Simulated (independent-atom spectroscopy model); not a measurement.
## Angle-resolved photoemission from 4.4 nm WSe₂ on Si

Calculated: angle-resolved photoelectron peak ratio of a uniform film on a substrate, with effective attenuation lengths from TPP-2M inelastic mean free paths (nominal band gaps) corrected for elastic scattering by the single-scattering albedo, Dirac-Hartree-Slater cross sections, magic-angle geometry in the dipole approximation. Angles are from the surface normal. Film WSe₂ (8.42 g/cm³) on Si (2.33 g/cm³), photon energy 9251.7 eV, peaks W 3p3/2 (film) and Si 1s (substrate).

Attenuation lengths: 8.08 nm for the film peak in the film, 8.54 nm for the substrate peak in the film and 12.1 nm in the substrate.

The ratio is R = R∞·[1 − exp(−d/(L_f cos θ))]/exp(−d/(L_s cos θ)), with L_f and L_s the first two lengths and R∞ = 0.9609 the ratio of the bulk signals, which holds the third.

```csv
emission angle (°),film/substrate ratio
0,0.676
10,0.689
20,0.732
30,0.814
40,0.958
45,1.07
50,1.22
55,1.45
```
